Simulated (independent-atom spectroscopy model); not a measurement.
Simulated: angle-resolved photoelectron peak ratio of a uniform film on a substrate, with effective attenuation lengths from TPP-2M inelastic mean free paths (nominal band gaps) corrected for elastic scattering by the single-scattering albedo, Dirac-Hartree-Slater cross sections, magic-angle geometry in the dipole approximation. Angles are from the surface normal. Film Cr (6.59 g/cm³) on MgO (3.58 g/cm³), photon energy 5414.7 eV, peaks Cr 2s (film) and Mg 1s (substrate).

Attenuation lengths: 5.62 nm for the film peak in the film, 4.97 nm for the substrate peak in the film and 7.19 nm in the substrate.

Q: The model is R = R∞·[1 − exp(−d/(L_f cos θ))]/exp(−d/(L_s cos θ)), with L_f and L_s the lengths of the film and substrate peaks in the film, and R∞ = 0.8276 the ratio of the two bulk signals. How thick is the film?

```csv
emission angle (°),film/substrate ratio
0,3.94
10,4.08
20,4.53
30,5.49
40,7.49
45,9.30
50,12.3
55,17.6
```

A: d = 8.9 nm. At normal emission 1 − exp(−d/L_f) = 0.795 and exp(−d/L_s) = 0.167, which gives R ≈ 3.94.
